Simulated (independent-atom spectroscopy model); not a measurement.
**X-ray reflectivity of GaP / Si**

Calculated: specular X-ray reflectivity by Parratt recursion with Névot-Croce roughness and Henke factors; no beam divergence or background; θ is the grazing angle of incidence, not 2θ. Photon energy 17479.3 eV; layers from the top.

```csv
layer,density (g/cm³),thickness (nm),roughness of its top (nm)
GaP,3.85,12.8,0.38
Si,2.33,substrate,0.76
```

(θ (°), log₁₀ R): (0.090, -0.03), (0.130, -0.42), (0.170, -1.31), (0.210, -2.27), (0.250, -2.14), (0.290, -2.44), (0.330, -3.10), (0.370, -3.17), (0.410, -3.12), (0.450, -3.43), (0.490, -3.88), (0.530, -3.84), (0.570, -3.85), (0.610, -4.13), (0.650, -4.43), (0.690, -4.41), (0.730, -4.47), (0.770, -4.70), (0.810, -4.90), (0.850, -4.92), (0.890, -5.01), (0.930, -5.20), (0.970, -5.35), (1.010, -5.41), (1.050, -5.51), (1.090, -5.67), (1.130, -5.79), (1.170, -5.88), (1.210, -5.99), (1.250, -6.13), (1.290, -6.25), (1.330, -6.35), (1.370, -6.46), (1.410, -6.59), (1.450, -6.71), (1.490, -6.82), (1.530, -6.94), (1.570, -7.06), (1.610, -7.18), (1.650, -7.30)

The reflectivity stays below one half from 0.13° on. Away from its ends the grid shows 3 minima deeper than 0.02 in log₁₀ R, and log₁₀ R is -7.3 at 1.65°. Above the critical angle this step would barely resolve the fastest fringes.
